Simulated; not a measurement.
A starting guess for Sn:

```yaml
crystal:
  lattice:
    - [1.97199, 1.13853, 3.65681]
    - [-1.97199, 1.13853, 3.65681]
    - [0.00000, -2.27705, 3.65681]
  atoms:
    - { symbol: Sn, position: [0.22754, 0.22754, 0.22754] }
    - { symbol: Sn, position: [0.77246, 0.77246, 0.77246] }
```

Question: What pressure and largest force component does r²SCAN (plane waves, PAW) find here?

Answer: 18.5 GPa and 2.73 eV/Å.

Question: Cell and atoms are relaxed under the start's symmetry. What changes?

Answer: The volume grows by 16.0 % and the energy changes by -480 meV/atom; space group Pm-3m (from R-3m). Structure at the end of this first relaxation, on a coarse k-mesh:
```yaml
crystal:
  lattice:
    - [2.16031, 1.24725, 3.53423]
    - [-2.16031, 1.24725, 3.53423]
    - [0.00000, -2.49451, 3.53423]
  atoms:
    - { symbol: Sn, position: [0.25000, 0.25000, 0.25000] }
    - { symbol: Sn, position: [0.75000, 0.75000, 0.75000] }
```

A made-up cell: these elements were put on the sites of a structure type; neither database checked (COD, Materials Project) lists it. It is not the phase usual at ambient conditions (space group No. 141). The r²SCAN relaxation kept the symmetry of its start; its stability against distortions is not shown here. Spin–orbit coupling is left out wherever it is not named.

Potentials: the later of the program's two PAW sets.
